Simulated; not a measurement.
Li8La7Ge10: field gradients at two levels of theory

Cell: a measured structure from the Crystallography Open Database (COD), ions relaxed with PBE at fixed cell.

```
CELL_PARAMETERS angstrom
3.48760 -17.01450 0.00000
3.48760 17.01450 0.00000
0.00000 0.00000 4.51720
ATOMIC_POSITIONS crystal
Li 0.11476 0.26424 0.50000
Li 0.88524 0.73576 0.50000
Li 0.26424 0.11476 0.50000
Li 0.73576 0.88524 0.50000
Li 0.16965 0.45709 0.00000
Li 0.83035 0.54291 0.00000
Li 0.45709 0.16965 0.00000
Li 0.54291 0.83035 0.00000
La 0.83990 0.16010 0.50000
La 0.16010 0.83990 0.50000
La 0.72118 0.27882 0.50000
La 0.27882 0.72118 0.50000
La 0.55806 0.44194 0.00000
La 0.44194 0.55806 0.00000
La 0.00000 0.00000 0.00000
Ge 0.96550 0.39687 0.00000
Ge 0.03450 0.60313 0.00000
Ge 0.39687 0.96550 0.00000
Ge 0.60313 0.03450 0.00000
Ge 0.62670 0.37330 0.50000
Ge 0.37330 0.62670 0.50000
Ge 0.90600 0.09400 0.00000
Ge 0.09400 0.90600 0.00000
Ge 0.31705 0.31705 0.50000
Ge 0.68295 0.68295 0.50000
```

Sites (sets of like atoms) are named by element and the number of their first atom in this list.

First run. Level of theory: DFT, PBE, plane waves and PAW, scalar-relativistic, 420 eV cutoff, Γ-centred 5×5×7 k-points, Fermi–Dirac smearing 0.05 eV.

| site | atom | V_zz (10²¹ V/m²) | η |
| --- | --- | --- | --- |
| Li1 | 1 | 0.045 | 0.10 |
| Li5 | 5 | -0.056 | 0.58 |
| La9 | 9 | 7.49 | 0.31 |
| La11 | 11 | 5.33 | 0.43 |
| La13 | 13 | 8.67 | 0.04 |
| La15 | 15 | 7.46 | 0.27 |
| Ge16 | 16 | -8.05 | 0.70 |
| Ge20 | 20 | 7.46 | 0.27 |
| Ge22 | 22 | 7.87 | 0.07 |
| Ge24 | 24 | 8.25 | 0.23 |

Second run. The same atoms and settings, except that the functional is LDA.

Task: What does the second run give?

Result: 

```tsv
site	atom	V_zz	η	change of V_zz
Li1	1	0.047	0.08	0.00
Li5	5	-0.057	0.55	0.00
La9	9	7.81	0.30	+0.32
La11	11	5.44	0.45	+0.11
La13	13	8.92	0.03	+0.25
La15	15	7.65	0.27	+0.19
Ge16	16	-8.25	0.67	-0.20
Ge20	20	7.57	0.27	+0.11
Ge22	22	8.02	0.07	+0.15
Ge24	24	8.39	0.24	+0.14
```

The largest change of V_zz is on La9, from 7.49 to 7.81. In per cent, |V_zz| changes by +2 to +4 on La, +2 on Ge (all sites that start above 2).

With no gap above 0.1 eV, as in a metal, the gradients can converge slowly in k. Without spin–orbit coupling (the program notes it for La) the gradients can shift by some per cent, and by up to a factor of two, as the program warns.
For the first run: With these PAW files V_zz is typically within 2 to 3 % of all-electron values, but misses above 10 % occur on Li.

Run times: of two timed runs behind this (inputs of 25 atoms), the shorter needed 3.4 min of wall time and the longer 6.7 min, on 2 threads of Arm Neoverse V2. Launch command: `dft run input.yaml --threads 2 --pin off --max-ram 5120MiB --backend cpu --events-out ev --progress --plain --runs-dir out`. The hosts were shared with other jobs. The program was a development build.
